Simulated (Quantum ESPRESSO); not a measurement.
Li2SnF6 (P-31m) under strain

```
Li2SnF6
1.0
    4.90951     0.00000     0.00000
   -2.45475     4.25176     0.00000
    0.00000     0.00000     4.53804
Li Sn F
2 1 6
Direct
  0.66667   0.33333   0.50000
  0.33333   0.66667   0.50000
  0.00000   0.00000   0.00000
  0.33045   0.33045   0.25426
  0.66955   0.66955   0.74574
  0.66955   0.00000   0.25426
  0.33045   0.00000   0.74574
  0.00000   0.66955   0.25426
  0.00000   0.33045   0.74574
```
The cell was made here from a computed Materials Project entry: atoms relaxed in the unchanged cell (PBE without dispersion, pw.x of a modified build of Quantum ESPRESSO, symmetry kept). The parent is Li2SnF6 in P-31m; whether this form has been observed was not checked. Stability against distortions was not tested.

The last row's change in full: strained by +2 % along the unique axis and by -1 % across it, atoms relaxed (PBE, pw.x of Quantum ESPRESSO); the other rows go along the same path.

Method: field gradients by a PBE PAW density (pw.x of Quantum ESPRESSO, JTH datasets) with the all-electron reconstruction of Petrilli and co-workers, 22.5 Ha, k-mesh 5×5×5 through Γ. Values are those of the named site's first atom. Cores are frozen. Against all-electron runs on small test molecules, this scheme's |Vzz| missed by +6 % on Li, −6 to +4 % (−29 % in KF) on F. Sn had no test against all-electron runs. Spin–orbit coupling is left out, a limit on Sn.

Unchanged cell: Vzz Sn (a.u.) = -0.111, Vzz F (a.u.) = 1.324.

Problem. How do these values move along the path (axial strain (%): -2, +2)?

Solution. 
```
axial strain (%)  Vzz Sn (a.u.)  Vzz F (a.u.)
----------------  -------------  ------------
-2                       -0.001         1.319
0                        -0.111         1.324
+2                       -0.219         1.329
```

As single numbers, gradients under 0.02 a.u. lie near what cutoff and mesh leave (some 0.003 a.u. in our sweeps); these rows share cutoff and mesh counts, so their differences are steadier.
